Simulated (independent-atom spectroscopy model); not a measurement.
# Angle-resolved photoemission from 0.51 nm InSb on Si

Model calculation of the angle-resolved photoelectron peak ratio of a uniform film on a substrate, with effective attenuation lengths from TPP-2M inelastic mean free paths (nominal band gaps) corrected for elastic scattering by the single-scattering albedo, Dirac-Hartree-Slater cross sections, magic-angle geometry in the dipole approximation. Angles are from the surface normal. Film InSb (5.22 g/cm³) on Si (2.33 g/cm³), photon energy 1486.7 eV, peaks Sb 3d5/2 (film) and Si 2s (substrate).

Attenuation lengths: 2.00 nm for the film peak in the film, 2.65 nm for the substrate peak in the film and 2.75 nm in the substrate.

The ratio is R = R∞·[1 − exp(−d/(L_f cos θ))]/exp(−d/(L_s cos θ)), with L_f and L_s the first two lengths and R∞ = 3.261 the ratio of the bulk signals, which holds the third.

| emission angle (°) | film/substrate ratio |
| --- | --- |
| 0 | 0.888 |
| 10 | 0.903 |
| 20 | 0.949 |
| 30 | 1.04 |
| 40 | 1.18 |
| 45 | 1.29 |
| 50 | 1.44 |
| 55 | 1.63 |
